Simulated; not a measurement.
An input:

Input:
```yaml
crystal:
  lattice:
    - [-3.3648402621, 3.3648402621, 2.8719357994]
    - [3.3648402621, -3.3648402621, 2.8719357994]
    - [3.3648402621, 3.3648402621, -2.8719357994]
  atoms:
    - { symbol: Pd, position: [0.25, 0.25, 0.0] }
    - { symbol: Pd, position: [0.75, 0.75, 0.0] }
    - { symbol: Tl, position: [0.6656659247, 0.1656659247, 0.8313318494] }
    - { symbol: Tl, position: [0.1656659247, 0.3343340753, 0.5] }
    - { symbol: Tl, position: [0.3343340753, 0.8343340753, 0.1686681506] }
    - { symbol: Tl, position: [0.8343340753, 0.6656659247, 0.5] }
kpoints:
  mp_grid: { grid: [9, 9, 9] }
  band_path:
    path:
      - [[0.0, 0.0, 0.0], [0.0, 0.0, 0.5], [-0.5, 0.5, 0.5], [0.0, 0.0, 0.0], [0.4321212235, 0.4321212235, -0.4321212235]]  # Γ-X-M-Γ-Z
      - [[-0.4321212235, 0.5678787765, 0.4321212235], [-0.5, 0.5, 0.5]]  # Z_0-M
      - [[0.0, 0.0, 0.5], [0.25, 0.25, 0.25], [0.0, 0.5, 0.0], [0.0, 0.0, 0.0]]  # X-P-N-Γ
    npoints: 14
basis: { xc_grid: 2 }
hamiltonian:
  xc: pbesol
  pseudopotentials: { kind: paw }
scf:
  n_extra_bands: 12
  convergence: { dr2_threshold: 0.0000000001 }
  occupations: { method: gaussian, width: 0.1 }
checkpoint: { write: metal.run }
output:
  forces: true
  stress: true
  eigenvalues: true
  cutoff_correction: 700 eV
  dos:
    e_range: [-15.0, 12.0]
    de: 0.05
    nscf_kmesh: { grid: [14, 14, 14] }
    projected: { site_lists: { cell: [Pd, Tl] } }
```

**Question.** How many symmetry operations and irreducible k-points will the run report?

**Answer.** 16 operations, 75 of 729 k-points.

**Question.** With a cutoff of 420 eV, how many plane waves at Γ?

**Answer.** 2561.

It took roughly 2.6 core-minutes on shared server cores.

Space group I4/mcm. The workflow started from an entry of the Crystallography Open Database (COD). Whether it is the stable phase at ambient conditions was not checked. The cell was relaxed with PBEsol under the symmetry of its start; of distortions, only those at the zone centre were tested. No spin polarisation was allowed. Spin–orbit coupling is left out wherever it is not named.

Potentials: the later of the program's two PAW sets.

The program is a plane-wave DFT code.
